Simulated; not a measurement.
In LDA in a plane-wave PAW code, Ge in the β-Sn type structure (I4_1/amd) relaxes to a = 5.070 Å, c = 2.784 Å.

Electronic character: metallic (no gap).

An equation-of-state fit gives a bulk modulus of 84.2 GPa. The highest mode at Γ lies at 180 cm^-1.

This is a known high-pressure phase of the composition, computed here at zero pressure and temperature. The LDA relaxation kept the symmetry of its start; of distortions, only those at the zone centre were tested. As this level gives no gap, phonon frequencies hold no LO–TO term and depend on the k-mesh and smearing (Fermi–Dirac, 0.1 eV here). Point labels and valley counts follow the cell and symmetry of the run, lower than the named group. Spin–orbit coupling is left out wherever it is not named.

Potentials: the later of the program's two PAW sets.
